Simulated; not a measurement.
According to r²SCAN in a plane-wave PAW code, LaBi in the rock salt structure (Fm-3m) relaxes to a = 6.662 Å. Bi has 6 nearest neighbours from 3.33 Å (octahedral). Against the elements it lies at -1.31 eV/atom, with no fitted shifts.

Electronic character: metallic (no gap).

The first step of the workflow began from a Materials Project structure, measured or hypothetical; the Crystallography Open Database files this formula in space group No. 225, but the cells were not matched. Whether it is the stable phase at ambient conditions was not checked. The r²SCAN relaxation kept the symmetry of its start; whether a distortion lowers the energy is not shown. The references are the lowest solids computed at this level, not always the standard phases. Spin–orbit coupling is left out wherever it is not named.

Potentials: the later of the program's two PAW sets.
